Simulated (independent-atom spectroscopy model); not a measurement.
# X-ray reflectivity of Ti / InSb / In / GaAs

Calculated: specular X-ray reflectivity by Parratt recursion with Névot-Croce roughness and Henke factors; no beam divergence or background; θ is the grazing angle of incidence, not 2θ. Photon energy 10000 eV; layers from the top.

| layer | density (g/cm³) | thickness (nm) | roughness of its top (nm) |
| --- | --- | --- | --- |
| Ti | 4.15 | 4.89 | 0.33 |
| InSb | 5.49 | 3.97 | 0.37 |
| In | 6.43 | 17 | 0.95 |
| GaAs | 5.32 | substrate | 0.44 |

| θ (°) | log₁₀ R |
| --- | --- |
| 0.08 | -0.02 |
| 0.11 | -0.03 |
| 0.14 | -0.04 |
| 0.17 | -0.05 |
| 0.2 | -0.07 |
| 0.23 | -0.11 |
| 0.26 | -0.26 |
| 0.29 | -1.00 |
| 0.32 | -1.93 |
| 0.35 | -1.85 |
| 0.38 | -2.57 |
| 0.41 | -2.08 |
| 0.44 | -2.03 |
| 0.47 | -2.42 |
| 0.5 | -2.75 |
| 0.53 | -2.53 |
| 0.56 | -2.59 |
| 0.59 | -3.01 |
| 0.62 | -3.25 |
| 0.65 | -2.92 |
| 0.68 | -2.88 |
| 0.71 | -3.12 |
| 0.74 | -3.31 |
| 0.77 | -3.12 |
| 0.8 | -3.04 |
| 0.83 | -3.20 |
| 0.86 | -3.53 |
| 0.89 | -3.62 |
| 0.92 | -3.50 |
| 0.95 | -3.58 |
| 0.98 | -3.94 |
| 1.01 | -4.32 |
| 1.04 | -4.08 |
| 1.07 | -4.00 |
| 1.1 | -4.24 |
| 1.13 | -4.62 |
| 1.16 | -4.36 |
| 1.19 | -4.16 |
| 1.22 | -4.25 |
| 1.25 | -4.56 |

The reflectivity stays below one half from 0.29° on. Away from its ends the grid shows 8 minima deeper than 0.02 in log₁₀ R, and log₁₀ R is -4.6 at 1.25°.
